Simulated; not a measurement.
TiW2C2O2:
```yaml
crystal:
  lattice:
    - [2.92622, 0.00000, 0.00000]
    - [-1.46311, 2.53418, 0.00000]
    - [0.00000, 0.00000, 41.00000]
  atoms:
    - { symbol: O, position: [0.66667, 0.33333, 0.40751] }
    - { symbol: W, position: [0.33333, 0.66667, 0.43679] }
    - { symbol: C, position: [0.66667, 0.33333, 0.46852] }
    - { symbol: Ti, position: [0.00000, 0.00000, 0.50000] }
    - { symbol: C, position: [0.33333, 0.66667, 0.53148] }
    - { symbol: W, position: [0.66667, 0.33333, 0.56321] }
    - { symbol: O, position: [0.33333, 0.66667, 0.59249] }
```
Free-standing layer in the xy plane with vacuum along z and no interaction between images.

Relaxed with r²SCAN+D4. Special points in fractions of this cell's reciprocal vectors: Γ (0.000, 0.000, 0.000); M (0.500, 0.000, 0.000); K (0.333, 0.333, 0.000).

Problem. List the band energies nearest the Fermi level at these points for plane-wave PAW r²SCAN+D4 with spin–orbit coupling.

Solution. In eV from the Fermi level; about four levels below and three above (degenerate sets whole), none deeper than 8.9 eV; points with the same levels are listed once.

| k | below | above |
|---|---|---|
| Γ | -0.48 -0.48 -0.06 -0.06 | 0.12 0.12 0.67 0.67 |
| M | -2.14 -2.14 -0.79 -0.79 | 0.94 0.94 2.19 2.19 |
| K | -1.06 -1.06 -0.59 -0.59 | 1.63 1.63 1.64 1.64 |

Space group P-3m1 (ordered double-metal MXene-type). The layer was typed in or built on a layer type; whether it exists free-standing was not checked. The r²SCAN+D4 relaxation kept the symmetry of its start; whether a distortion lowers the energy is not shown. The run is not spin-polarised. No Hubbard U is applied. Without spin polarisation and U, an open-shell compound can come out a false metal. The Fermi level of a semimetal is unsure by some 0.05 eV on such meshes.

Potentials: the later of the program's two PAW sets.
